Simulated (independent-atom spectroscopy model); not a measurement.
# X-ray reflectivity of ZnO / Au / AlAs / MoSe₂ / GaN

Calculated: specular X-ray reflectivity by Parratt recursion with Névot-Croce roughness and Henke factors; no beam divergence or background; θ is the grazing angle of incidence, not 2θ. Photon energy 8047.8 eV; layers from the top.

```
layer  density (g/cm³)  thickness (nm)  roughness of its top (nm)
  ZnO              5.4            8.36                       0.12
   Au            18.47            2.51                       0.61
 AlAs             3.22            29.6                       0.23
MoSe₂             5.98            5.35                       0.96
  GaN             6.15       substrate                       0.55
```

(θ (°), log₁₀ R): (0.070, 0.00), (0.090, -0.01), (0.110, -0.01), (0.130, -0.01), (0.150, -0.01), (0.170, -0.01), (0.190, -0.01), (0.210, -0.02), (0.230, -0.02), (0.250, -0.03), (0.270, -0.09), (0.290, -0.04), (0.310, -0.07), (0.330, -0.15), (0.350, -0.11), (0.370, -0.19), (0.390, -0.33), (0.410, -0.48), (0.430, -0.56), (0.450, -0.65), (0.470, -0.81), (0.490, -1.00), (0.510, -1.16), (0.530, -1.21), (0.550, -1.15), (0.570, -1.04), (0.590, -0.95), (0.610, -0.93), (0.630, -0.97), (0.650, -1.03), (0.670, -1.07), (0.690, -1.07), (0.710, -1.08), (0.730, -1.12), (0.750, -1.23), (0.770, -1.37), (0.790, -1.50), (0.810, -1.58), (0.830, -1.63), (0.850, -1.69), (0.870, -1.79), (0.890, -1.89), (0.910, -1.98), (0.930, -2.01), (0.950, -1.97), (0.970, -1.90), (0.990, -1.86), (1.010, -1.85), (1.030, -1.88), (1.050, -1.91), (1.070, -1.94), (1.090, -1.95), (1.110, -1.98), (1.130, -2.03), (1.150, -2.11), (1.170, -2.21), (1.190, -2.33), (1.210, -2.45), (1.230, -2.57), (1.250, -2.69)

The reflectivity stays below one half from 0.39° on. Away from its ends the grid shows 4 minima deeper than 0.02 in log₁₀ R, and log₁₀ R is -2.7 at 1.25°.
